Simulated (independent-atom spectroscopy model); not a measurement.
Simulated ion backscattering from a thin film (Rutherford cross sections with L'Ecuyer screening, mean atomic weights, no energy loss or resonances); ideal resolution, and atoms about as light as the ion give no peak. Conditions: 2 MeV ⁷Li ions, scattering angle 160°.

Q: Every element of the compound shows at least one peak. Which elements are present, and in what ratio?

| energy (keV) | relative intensity |
| --- | --- |
| 98 | 0.19 |
| 743 | 7.6 |
| 1255 | 100.0 |

In this model the signal per atom, relative to the largest, is 0.0116 for the peak at 98, 0.228 for the peak at 743, 1.00 for the peak at 1255.

A: Si₂Ni₆B. Assignments: 98 B, 743 Si, 1255 Ni. Intensity over signal per atom gives B 0.19/0.0116 ≈ 17, Si 7.6/0.228 ≈ 33, Ni 100.0/1.00 ≈ 100, in the ratio 1 : 2 : 6.
